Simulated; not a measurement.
MgSe (rock salt, Fm-3m), a = b = c = 5.3916 Å, α = β = γ = 90.00°; the cell used has 2 atoms.

Relaxed with LDA.

**Question.** Decompose the optical modes at the zone centre into irreducible representations, and say which are infrared and Raman allowed.

**Answer.** Point group m-3m: Γ_opt = T1u. Infrared: T1u. Raman: none.

**Question.** Assign frequencies (DFPT, LDA in a plane-wave PAW code; without the LO–TO term).

**Answer.** T1u 196 cm⁻¹.

The cell was relaxed with LDA under the symmetry of its start; phonons on a q-mesh show no instability.

Potentials: the later of the program's two PAW sets.
